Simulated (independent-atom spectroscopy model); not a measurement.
# Ion backscattering of GdCoSi

Material: GdCoSi, density 7.641 g/cm³ (from a DFT-relaxed cell). Simulated ion backscattering from a thin film (Rutherford cross sections with L'Ecuyer screening, mean atomic weights, no energy loss or resonances); ideal resolution, and atoms about as light as the ion give no peak.

Input settings:

```yaml
task: "rbs"
elements: ["Gd", "Co", "Si"]
counts: [1, 1, 1]
density: 7.641   # g/cm^3
ion: "He"
ion_energy: 2.0   # MeV
scattering_angle: 160   # deg
```

Conditions: 2 MeV ⁴He ions, scattering angle 160°.

```csv
energy (keV),assignment,relative intensity,kinematic factor,cross section (b/sr)
1146,Si,4.7,0.5731,0.259
1536,Co,17.8,0.7681,0.991
1812,Gd,100.0,0.9060,5.56
```
